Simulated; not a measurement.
WC2 (P6_3/mmc), relaxed with PBE+D3(BJ) (plane waves, PAW): a = 3.254 Å, b = 3.254 Å, c = 9.105 Å, α = 90.00°, β = 90.00°, γ = 120.00°.

- ΔH_f (eV/atom) = 1.40
- B₀ by P(V) fit (GPa) = 29.0

Task: The same phase is relaxed and computed with LDA in the same code. What are the cell and these values now?

Result: a = b = 3.232 Å, c = 9.097 Å, α = β = 90.00°, γ = 120.00°.

ΔH_f (eV/atom): 1.41
B₀ by P(V) fit (GPa): 21.0

Typed or built starts, not in the databases checked: WC2, P6_3/mmc (W on 2c, C on 4f). Weakly bound layers, chains or molecules computed without a dispersion correction, so cells and soft constants are ill determined: WC2, P6_3/mmc (W on 2c, C on 4f) with LDA. Unstable at this level: WC2, P6_3/mmc (W on 2c, C on 4f) with LDA. All cells were relaxed under the symmetry of their starts (and spin orders); stability against distortions was not tested throughout. Named crystals with no word on spin ran without spin polarisation. Spin–orbit coupling is left out wherever it is not named.

Potentials: the earlier of the program's two PAW sets. The files were generated under PBE; for other functionals the program regenerates the frozen cores, and for LDA and PBEsol the local potential too.

The program is a plane-wave DFT code.

Formation energies count from the lowest solids of the elements computed at the same level, not from gases.
